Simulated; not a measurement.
Molecular dynamics on a 2×2×1 supercell (16 atoms) of InP (NiAs type), relaxed with r2SCAN. Forces come from PBEsol in a plane-wave code: a Nosé-Hoover thermostat at fixed volume, 600 K, steps of 2 fs. Computed, non-magnetic; the trajectory is short and the cell small, so nothing here is a converged average. The structure comes from a prototype and may be hypothetical.

```yaml
crystal:
  lattice:
    - [7.7065733782, 0.0, 0.0]
    - [-3.8532866891, 6.6740883216, 0.0]
    - [0.0, 0.0, 6.5534407443]
  atoms:
    - { symbol: In, position: [0.0, 0.0, 0.0] }
    - { symbol: In, position: [0.0, 0.0, 0.5] }
    - { symbol: P, position: [0.1666666667, 0.3333333333, 0.25] }
    - { symbol: P, position: [0.3333333333, 0.1666666667, 0.75] }
    - { symbol: In, position: [0.0, 0.5, 0.0] }
    - { symbol: In, position: [0.0, 0.5, 0.5] }
    - { symbol: P, position: [0.1666666667, 0.8333333333, 0.25] }
    - { symbol: P, position: [0.3333333333, 0.6666666667, 0.75] }
    - { symbol: In, position: [0.5, 0.0, 0.0] }
    - { symbol: In, position: [0.5, 0.0, 0.5] }
    - { symbol: P, position: [0.6666666667, 0.3333333333, 0.25] }
    - { symbol: P, position: [0.8333333333, 0.1666666667, 0.75] }
    - { symbol: In, position: [0.5, 0.5, 0.0] }
    - { symbol: In, position: [0.5, 0.5, 0.5] }
    - { symbol: P, position: [0.6666666667, 0.8333333333, 0.25] }
    - { symbol: P, position: [0.8333333333, 0.6666666667, 0.75] }
kpoints:
  mp_grid: { grid: [3, 3, 3] }
hamiltonian:
  xc: pbesol
scf:
  occupations: { method: fermi_dirac, width: 0.052 }
md:
  ensemble: nvt_nose_hoover
  temperature: 600
  timestep: 2.0
  n_steps: 20
  initial_velocities: maxwell_boltzmann
  seed: 9916
```

Command: `dft run input.yaml --threads 4 --pin off --max-ram 3686MiB --backend cpu --events-out ev --progress --plain --runs-dir out`.

Question: It ran on 4 threads of Arm Neoverse V2, on a shared host, load about 0.3 per core. About how long did it take, and what peak of host memory did it reach?

Answer: About 2.3 min, with a peak of 1.2 GiB.

Question: How do temperature and energy develop?

Answer: The temperature goes from 600 K to 228 K in 40 fs. The thermostat hasn't had time to restore it. The atoms start on their lattice sites with kinetic energy alone, so much of it first passes into potential energy. 
```csv
step,t (fs),T (K),free energy F from step 0 (meV/atom),kinetic energy (meV/atom),largest force (eV/Å)
0,0,600,0.0,72.7,0.00
1,2,598,0.3,72.4,0.13
2,4,590,1.2,71.5,0.27
3,6,579,2.6,70.1,0.41
4,8,562,4.6,68.1,0.55
5,10,542,7.0,65.7,0.68
6,12,519,9.9,62.9,0.82
7,14,493,13.1,59.7,0.96
8,16,464,16.5,56.3,1.09
9,18,435,20.2,52.7,1.22
10,20,404,23.9,49.0,1.33
11,22,374,27.6,45.4,1.44
12,24,345,31.1,41.9,1.54
13,26,318,34.5,38.6,1.61
14,28,294,37.5,35.6,1.68
15,30,273,40.2,33.1,1.72
16,32,255,42.4,30.9,1.74
17,34,242,44.1,29.3,1.74
18,36,233,45.4,28.2,1.72
19,38,228,46.1,27.6,1.67
20,40,228,46.3,27.6,1.61
```

Positions (Å) and forces (eV/Å) at step 20:
```
In  -0.003  -0.047   0.002     0.250  -0.189   0.006
In   0.006  -0.130   3.314     0.146   0.785  -0.368
P    0.137   2.033   1.526    -0.448   0.437   0.145
P    2.057   1.157   4.858    -0.699  -0.036  -0.019
In  -1.779   3.408   0.034    -0.179  -0.627   0.123
In  -2.048   3.346   3.409     0.146  -0.531  -0.779
P   -1.896   5.431   1.632     0.181   0.587   0.068
P   -0.023   4.358   4.711     0.108   0.484   0.631
In   3.835   0.086   0.047     0.163  -0.409   0.058
In   3.848   0.074   3.346     0.218  -0.361  -0.543
P    3.807   2.234   1.539     0.501   0.175   0.389
P    5.821   1.050   4.879    -0.022   0.123   0.154
In   1.896   3.384  -0.096     0.092  -0.203  -0.200
In   1.849   3.376   3.194     0.251  -0.994   0.379
P    2.008   5.356   1.676    -0.374   1.378  -0.745
P    3.883   4.526   4.862    -0.335  -0.622   0.701
```
